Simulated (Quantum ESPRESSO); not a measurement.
```yaml
crystal:
  lattice:
    - [0.00000, 4.71811, 4.71811]
    - [4.71811, 0.00000, 4.71811]
    - [4.71811, 4.71811, 0.00000]
  atoms:
    - { symbol: K, position: [0.75000, 0.75000, 0.75000] }
    - { symbol: K, position: [0.25000, 0.25000, 0.25000] }
    - { symbol: K, position: [0.50000, 0.50000, 0.50000] }
    - { symbol: Y, position: [0.00000, 0.00000, 0.00000] }
    - { symbol: F, position: [0.76883, 0.23117, 0.23117] }
    - { symbol: F, position: [0.23117, 0.76883, 0.76883] }
    - { symbol: F, position: [0.23117, 0.76883, 0.23117] }
    - { symbol: F, position: [0.76883, 0.23117, 0.76883] }
    - { symbol: F, position: [0.23117, 0.23117, 0.76883] }
    - { symbol: F, position: [0.76883, 0.76883, 0.23117] }
```
Geometry: a computed entry of the Materials Project; it was not checked against measured cells. It is K3YF6 in Fm-3m; whether this form has been observed was not checked. Stability against distortions was not tested. Forces on the atoms reach 0.16 eV/Å at this level. The run has no spin polarisation.

A lattice sum over point charges, one formal value an element (K +1, Y +3, F -1), with no Sternheimer factor, costs far less than a self-consistent run. Taken along the main axis of each site's self-consistent tensor, it gives:

```csv
site,"V along that axis, point charges (a.u.)"
"F (atoms 5, 6, 7, 8, 9, 10)",0.074
```

How do the values of a PBE PAW density (pw.x of a modified build of Quantum ESPRESSO, JTH datasets) with the all-electron reconstruction of Petrilli and co-workers compare?


| site | Vzz, PAW (a.u.) | PAW over point charges |
|---|---|---|
| F | -0.022 | -0.3 |
Along that axis the sign differs on F.  Cores are frozen. Against all-electron runs on small test molecules, this scheme's |Vzz| missed by −6 to +4 % (−29 % in KF) on F.
